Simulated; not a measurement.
# Notes on ScAl$_{3}$C$_{3}$

```yaml
crystal:
  lattice:
    - [3.32166, 0.00000, 0.00000]
    - [-1.66083, 2.87664, 0.00000]
    - [0.00000, 0.00000, 16.60928]
  atoms:
    - { symbol: C, position: [0.33330, 0.66670, 0.25000] }
    - { symbol: C, position: [0.66660, 0.33330, 0.75000] }
    - { symbol: C, position: [0.33330, 0.66670, 0.58760] }
    - { symbol: C, position: [0.66660, 0.33330, 0.08760] }
    - { symbol: C, position: [0.33330, 0.66670, 0.91240] }
    - { symbol: C, position: [0.66670, 0.33340, 0.41240] }
    - { symbol: Sc, position: [0.00000, 0.00000, 0.00000] }
    - { symbol: Sc, position: [0.00000, 0.00000, 0.50000] }
    - { symbol: Al, position: [0.33330, 0.66670, 0.12930] }
    - { symbol: Al, position: [0.66660, 0.33330, 0.62930] }
    - { symbol: Al, position: [0.33330, 0.66670, 0.37070] }
    - { symbol: Al, position: [0.66670, 0.33340, 0.87070] }
    - { symbol: Al, position: [0.33330, 0.66670, 0.75000] }
    - { symbol: Al, position: [0.66660, 0.33330, 0.25000] }
```

Level: PBE, no spin polarisation; 420 eV; 12×12×2 Γ-centred mesh; fermi-dirac occupations (width 0.1 eV); the program, fixed geometry.

**Forces.** The largest is on C3 (and as large on other atoms): 0.26 eV/Å, components (0.00, 0.00, -0.26). It makes 110° with the line to a nearest neighbour, Al10 at 2.04 Å.
**Formation energy.** -0.34 eV an atom against the elements' usual phases (free molecules for gases, crystals otherwise, with no correction for O₂ or N₂), so it is bound against them; other compounds may still compete. Relaxing would lower it.
**Stress.** The pressure is 6.2 GPa (compression positive), so with the atoms held at these fractions the cell would first expand. The principal stresses 4.9, 6.8, 6.8 GPa differ, so its shape would change too.
**At the Fermi level.** It is a semimetal on this mesh, with about 0.14 states/eV a cell as the mean within 0.25 eV of the Fermi level, mostly C p (67 %) and Sc d (20 %).

Origin: a database entry at a rescaled volume.

Cost: the run behind this (14 atoms in its input) needed 27 s on one thread (processor not recorded). The program was a development build.
